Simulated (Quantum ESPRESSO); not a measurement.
InCl3, space group P6₃/mmc (No. 194):

```
InCl3
1.0
    9.58868     0.00000     0.00000
   -4.79434     8.30404     0.00000
    0.00000     0.00000     3.41145
In Cl
2 6
Cartesian
  4.79434   2.76801   0.85286
  0.00000   5.53602   2.55859
  6.45089   1.81161   2.55859
 -1.65654   6.49243   0.85286
  1.65655   6.49243   0.85286
  3.13780   1.81161   2.55859
  4.79434   4.68082   2.55859
  0.00000   3.62322   0.85286
```
Geometry: a computed entry of the Materials Project; it was not checked against measured cells. It is InCl3 in P6₃/mmc; whether this form has been observed was not checked. Stability against distortions was not tested. Forces on the atoms reach 0.19 eV/Å at this level. The layers lie 3.6 Å apart; this gap hangs on dispersion, and neither it nor the stacking was checked against the measured crystal.

```
site  Wyckoff letter  site symmetry
----  --------------  -------------
In                 d           -6m2
Cl                 h            mm2
```

Cores are frozen. Against all-electron runs on small test molecules, this scheme's |Vzz| missed by −17 % on In, −3 to −9 % on Cl. Spin–orbit coupling is left out, a limit on In.

Question: Where does symmetry force the field gradient to vanish or to be axial, and what does a PBE PAW density (pw.x of a modified build of Quantum ESPRESSO, JTH datasets) with the all-electron reconstruction of Petrilli and co-workers give?

Answer: 
```tsv
site	by symmetry	Vzz (a.u.)	η_Q
In	axial, η = 0 (an axis of order 3 or more)	-0.686	0.00
Cl	η is free	-1.344	0.32
```
